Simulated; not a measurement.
Q: Free-standing sheets of Ti2CO2, M2XT2 MXene (fcc sites)-type layer and VN4Si2, MA2Z4 (prismatic core, outer Z over the empty site)-type layer are relaxed with r²SCAN+D4 in a plane-wave PAW code. Aligned at the vacuum level, what band offsets and what type of junction result?

A: Ti2CO2: VBM -5.93, CBM -5.39 eV; VN4Si2: VBM -5.66, CBM -5.17 eV. Valence offset 0.27 eV (VN4Si2 higher), conduction offset 0.23 eV (Ti2CO2 lower): type II (staggered).

Mismatch of the primitive lattice constants: 3.014 against 2.863 Å, 5.3 %.

Natural alignment of Kohn–Sham levels: no interface dipole, strain or quasiparticle shift.

Spin orders computed, not proven ground states: VN4Si2, MA2Z4 (prismatic core, outer Z over the empty site)-type layer ferromagnetic. All cells were relaxed under the symmetry of their starts (and spin orders); stability against distortions was not tested throughout. Rows with no word on spin ran without spin polarisation. Constructed layers (a layer type filled with these elements): Ti2CO2, M2XT2 MXene (fcc sites)-type layer; VN4Si2, MA2Z4 (prismatic core, outer Z over the empty site)-type layer.

Potentials: the later of the program's two PAW sets.

Edges and masses are those of Kohn–Sham bands, whose gap is no quasiparticle gap.
